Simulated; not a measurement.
Each is relaxed and computed with an electronic-structure code at the PBEsol level (PAW). Which is the only metal?
(A) BAs, P6_222 (B on 3d, As on 3c)
(B) B4C, Cm (Pearson symbol mS30)
(C) CaO, CsCl type
(D) BIr, CsCl type

D, BIr, CsCl type. BIr: metal; B4C: gap 2.82 eV (indirect); CaO: gap 2.69 eV (indirect); BAs: gap 0.31 eV (indirect). Constructed cells (a structure type filled with these elements, in neither database checked): BIr, CsCl type. Typed or built starts, not in the databases checked: BAs, P6_222 (B on 3d, As on 3c). Not the usual ambient phase: CaO, CsCl type; BAs, P6_222 (B on 3d, As on 3c). Standing as an ambient phase not checked: B4C, Cm (Pearson symbol mS30). Unstable at this level: BIr, CsCl type; CaO, CsCl type. All cells were relaxed under the symmetry of their starts (and spin orders); stability against distortions was not tested throughout. Rows with no word on spin ran without spin polarisation. Spin–orbit coupling is left out wherever it is not named.

Potentials: the earlier of the program's two PAW sets. The files were generated under PBE; for other functionals the program regenerates the frozen cores, and for LDA and PBEsol the local potential too.
